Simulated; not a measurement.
## La3Si2F: balancing the decomposition

These are results of an electronic-structure code, DFT PBE, scalar-relativistic, plane waves, PAW, not measurements. All cells share a 420 eV cutoff and Γ-centred k meshes spaced at most about 0.3 Å⁻¹ (about 0.25 or finer for metals, 2π included). No spin polarisation.

Formation energies are uncorrected and refer to the elements' standard structures at the same level (F₂ as a molecule).

Temperature and zero-point effects are left out.

A trial structure of La3Si2F (reached from: Li2CeO3 type (Cmmm); relaxed: space group Cmmm (No. 65), a = 5.949 Å, b = 13.672 Å, c = 4.291 Å) has a formation energy of -0.938 eV/atom. At its composition the lowest mixture among the elements and 7 reference phases computed alike (others may be missing) consists of these:

```
          phase             source  ΔE_f (eV/atom)
   LaF3 (P-3c1)  Materials Project          -4.139
    LaSi (Cmcm)  Materials Project          -0.750
La5Si3 (I4/mcm)  Materials Project          -0.602
```

Problem. Write the balanced decomposition and find its energy per atom, per formula unit and per mole of formula units.

Solution. Balancing La, Si and F gives 3 La3Si2F → LaF3 + 3 LaSi + La5Si3. The left side holds 18 atoms, and the products take 4/18 (LaF3), 6/18 (LaSi) and 8/18 (La5Si3) of them. The mixture therefore lies at 4/18 × (-4.139) + 6/18 × (-0.750) + 8/18 × (-0.602) = -1.437 eV/atom. The reaction energy is -1.437 − (-0.938) = -0.499 eV/atom. Times 6 atoms that is -2.994 eV per La3Si2F, and times 96.485 it is -289 kJ per mole of La3Si2F. Decomposition is downhill, so the trial structure is unstable against this mixture.
